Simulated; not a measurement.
The cell whose phonons are given is a generated cell of NbAs: the first start was made by placing the elements on the sites of a structure type, and the end was not matched to a known phase here, so it may be hypothetical.

Phonons of a relaxed structure of NbAs by density-functional perturbation theory (low response-accuracy setting, no LO–TO term) at Γ and zone-boundary points with q components 0 or ½ of the primitive reciprocal vectors. Method: PBE (plane waves to 420 eV, PAW, scalar-relativistic). Γ-centred k-mesh 14×14×14, Fermi–Dirac smearing 0.05 eV. The values are rounded to 5 cm⁻¹; in metals and narrow-gap cells they move by 10 % and more with mesh and smearing.

```
CELL_PARAMETERS angstrom
     -1.83483     1.83483     5.25860
      1.83483    -1.83483     5.25860
      1.83483     1.83483    -5.25860
ATOMIC_POSITIONS crystal
  Nb 0.75000 0.25000 0.50000
  Nb 0.00000 0.00000 0.00000
  As 0.50000 0.50000 0.00000
  As 0.25000 0.75000 0.50000
```

Space group I4₁/amd (No. 141), AFLOW prototype AB_tI8_141_a_b ("40", as in NbP).

Q: Is this structure dynamically stable at those wavevectors?

A: It is dynamically unstable: imaginary modes at Γ (190i cm⁻¹), N (½, 0, 0) (115i cm⁻¹), X (½, ½, 0) (110i cm⁻¹), M (½, ½, ½) (75i cm⁻¹).

Q: Give the phonon wavenumbers.

A: 
```
q                                wavenumbers (cm⁻¹; i marks imaginary)
-----------  ---------------------------------------------------------
Γ                  190i, 40i (×2), 0 (×3), 45, 140, 255 (×2), 260 (×2)
N (½, 0, 0)   115i, 45, 60, 75, 135, 140, 150, 155, 200, 210, 235, 240
X (½, ½, 0)  110i (×2), 15 (×2), 65 (×2), 105 (×2), 265 (×2), 270 (×2)
M (½, ½, ½)            75i (×2), 35i (×2), 60 (×2), 105 (×2), 250 (×4)
```

Q: The atoms are displaced along the most unstable mode at Γ (largest move 0.15 Å) and cell and atoms are relaxed. What results?

A: The pattern moves Nb by 0.81, As by 1.00 (largest amplitude of each element, relative to the largest of all) and lowers the symmetry to I4₁md (No. 109) in a cell of 4 atoms. On relaxation it does not go back: it reaches I4₁md (No. 109), 0.51 eV/atom below the parent; volume +0.1 %.

NbAs has the tetragonal space group I4₁md (No. 109), Pearson symbol tI8. Cell: a = b = 3.4736 Å, c = 11.7487 Å, α = β = γ = 90.00°. Nb on 4a is surrounded by 6 As at 2.631–2.637 Å. As on 4a is surrounded by 6 Nb at 2.631–2.637 Å (trigonal prismatic). (Neighbours: up to the widest gap in distance over summed covalent radii, below 1.35, at either atom; cation-cation and far metal-metal contacts left out.)
(The calculation used a cell of 4 atoms; values per cell refer to that cell.)

All runs were done without spin polarisation, so magnetic order was not tested.
